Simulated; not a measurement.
Input:

Mn3Si:
```cif
data_Mn6Si2
_chemical_formula_sum 'Mn6 Si2'
_space_group_name_H-M_alt 'P 1'
_space_group_IT_number 1
_cell_length_a 2.72919
_cell_length_b 5.47159
_cell_length_c 5.62348
_cell_angle_alpha 90.000
_cell_angle_beta 90.000
_cell_angle_gamma 90.000
loop_
_space_group_symop_operation_xyz
  'x, y, z'
loop_
_atom_site_label
_atom_site_type_symbol
_atom_site_fract_x
_atom_site_fract_y
_atom_site_fract_z
_atom_site_occupancy
Mn1 Mn 0.00000 0.75000 0.74830 1
Mn2 Mn 0.00000 0.75000 0.25170 1
Mn3 Mn 0.50000 0.50000 0.00000 1
Si1 Si 0.50000 0.50000 0.50000 1
Mn4 Mn 0.00000 0.25000 0.74830 1
Mn5 Mn 0.00000 0.25000 0.25170 1
Mn6 Mn 0.50000 0.00000 0.00000 1
Si2 Si 0.50000 0.00000 0.50000 1
```
The run is spin-polarised.

This is the PBEsol-relaxed structure.

Task: All from PBEsol in a plane-wave PAW code, unless another level is named. Give the magnetic order.

Result: antiferromagnetic.

Space group Pmmm (P4/mmm before relaxation in this spin order). The workflow started from a Materials Project entry (that database holds measured and hypothetical structures alike); the Crystallography Open Database copy checked does not list it. COD files the formula under space group No. 225, so this cell is another polymorph or a model. Its standing as an ambient phase is unchecked. The cell was relaxed with PBEsol under the symmetry of its start, as lowered by the spin order; its stability against distortions is not shown here. Spin order of the final state: antiferromagnetic, chosen from 5 collinear starts compared on coarse meshes (ties went to the first, and starts can fall back to one state), not a proven ground state.

Potentials: the later of the program's two PAW sets.
